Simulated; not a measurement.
PbF4:
Space group I4/mmm (No. 139); a = b = 4.285 Å, c = 7.848 Å, α = β = γ = 90.00°

```json
[
 {"atom": "Pb", "site": "2a", "symmetry": "4/mmm", "x": "0.0000", "y": "0.0000", "z": "0.0000"},
 {"atom": "F", "site": "4e", "symmetry": "4mm", "x": "0.0000", "y": "0.0000", "z": "0.2511"},
 {"atom": "F", "site": "4c", "symmetry": "mmm.", "x": "0.0000", "y": "0.5000", "z": "0.0000"}
]
```
(The calculation used a cell of 5 atoms; values per cell refer to that cell.)

Relaxed at zero pressure with DFT-r²SCAN+D4 with PAW potentials.

Problem. The volume is raised by 6 % and shape and atoms relax at that volume. What pressure results, and how do the axes share the change?

Solution. -1.3 GPa; a 0.6 %, b 0.6 %, c 4.8 %; the energy rises by 4 meV/atom.

Problem. The gap sampled on the k-mesh is 2.73 eV before. And after?

Solution. 2.75 eV.

Problem. Give the new structure.

Solution. 
Space group I4/mmm (No. 139); a = 4.3102 Å, b = 4.3102 Å, c = 8.2223 Å, α = 90.00°, β = 90.00°, γ = 90.00°

```json
[
 {"atom": "Pb", "site": "2a", "symmetry": "4/mmm", "x": "0.0000", "y": "0.0000", "z": "0.0000"},
 {"atom": "F", "site": "4e", "symmetry": "4mm", "x": "0.0000", "y": "0.0000", "z": "0.2395"},
 {"atom": "F", "site": "4c", "symmetry": "mmm.", "x": "0.0000", "y": "0.5000", "z": "0.0000"}
]
```

The phase is kept; no other phase was compared at this pressure.

The first step of the workflow began from a Materials Project structure, measured or hypothetical; the Crystallography Open Database files this formula in space group No. 139, but the cells were not matched. Whether it is the stable phase at ambient conditions was not checked. Symmetry was held in the r²SCAN+D4 relaxation; its stability against distortions is not shown here. Scalar-relativistic: spin–orbit coupling is off unless named, which matters more the heavier the elements.

Potentials: the later of the program's two PAW sets.
